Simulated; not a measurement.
Relaxed-ion elastic tensor of K2O (anti-fluorite, space group No. 225) in GPa (Voigt order), LDA (plane waves, PAW); density 2.65 g/cm³, 19.70 Å³ per atom.

```tsv
	1	2	3	4	5	6
1	75.0	19.5	19.5	0.0	0.0	0.0
2	19.5	75.0	19.5	0.0	0.0	0.0
3	19.5	19.5	75.0	0.0	0.0	0.0
4	0.0	0.0	0.0	11.3	0.0	0.0
5	0.0	0.0	0.0	0.0	11.3	0.0
6	0.0	0.0	0.0	0.0	0.0	11.3
```

**Question.** Is the crystal mechanically stable?

**Answer.** Yes: the smallest eigenvalue of C is 11.3 GPa.

**Question.** Work out the Voigt, Reuss and Hill averages.

**Answer.** K_V = 38.0, K_R = 38.0, K_H = 38.0; G_V = 17.9, G_R = 14.8, G_H = 16.3 GPa.

**Question.** Give Young's modulus, Poisson's ratio, Pugh's ratio and the universal anisotropy index.

**Answer.** E = 9KG/(3K + G) = 42.9 GPa; ν = 0.31; K/G = 2.33 (ductile by the Pugh limit of 1.75); A_U = 5G_V/G_R + K_V/K_R − 6 = 1.04.

**Question.** Estimate the sound speeds and the Debye temperature.

**Answer.** v_l = √((K + 4G/3)/ρ) = 4750 m/s, v_t = √(G/ρ) = 2480 m/s, mean 2780 m/s; Θ = (h/k)(3n/4πV)^(1/3) v_m = 306 K.

**Question.** Give the Zener ratio and Young's modulus along [100], [110] and [111].

**Answer.** A = 2C44/(C11 − C12) = 0.41; 1/E = S11 − 2(S11 − S12 − S44/2)Γ with Γ = 0, 1/4, 1/3 gives 67.0, 35.6, 30.8 GPa.

**Question.** Solve the Christoffel equation for the three sound speeds along [100], [110], [111].

**Answer.** Eigenvalues of C_ijkl n_j n_l equal ρv². In km/s, slowest first: [100] 2.07, 2.07, 5.32; [110] 2.07, 3.24, 4.70; [111] 2.90, 2.90, 4.48.

Space group Fm-3m (anti-fluorite). The LDA relaxation kept the symmetry of its start; phonons on a q-mesh show no instability.

Potentials: the later of the program's two PAW sets.
